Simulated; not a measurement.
TePb (rock salt, Fm-3m) at seven volumes, the unnamed program at the HSE06 level (PAW), scaled uniformly. One row is withheld.

| V (Å³/atom) | P (GPa) | gap on the k-mesh (eV) |
|---|---|---|
| 31.506 | 4.91 | 0.93 |
| 32.544 | ? | ? |
| 33.583 | 1.37 | 1.11 |
| 34.622 | 0.00 | 1.19 |
| 35.660 | -1.17 | 1.25 |
| 36.699 | -2.15 | 1.31 |
| 37.738 | -2.99 | 1.36 |

Problem. Fit the shown pressures and predict the withheld one.

Solution. Third-order Birch–Murnaghan: P = (3/2)B₀(x^(7/2) − x^(5/2))[1 + (3/4)(B′ − 4)(x − 1)] with x = (V₀/V)^(2/3). Least squares on the six rows gives V₀ = 34.620 Å³/atom, B₀ = 42.09 GPa, B′ = 4.51. At V = 32.544, x = 1.0421 and P = 2.99 GPa. The run itself gave 2.99 GPa.

Problem. Do the same for the gap.

Solution. A parabola in y = ln(V/V₀) gives E_g = 1.19 + (2.3)y + (-4)y² eV; at y = -0.0618 that is 1.03 eV. The run gave 1.02 eV.

The cell was relaxed with HSE06 under the symmetry of its start. Spin–orbit coupling is left out wherever it is not named.

Potentials: the earlier of the program's two PAW sets. The files were generated under PBE; for other functionals the program regenerates the frozen cores, and for LDA and PBEsol the local potential too.
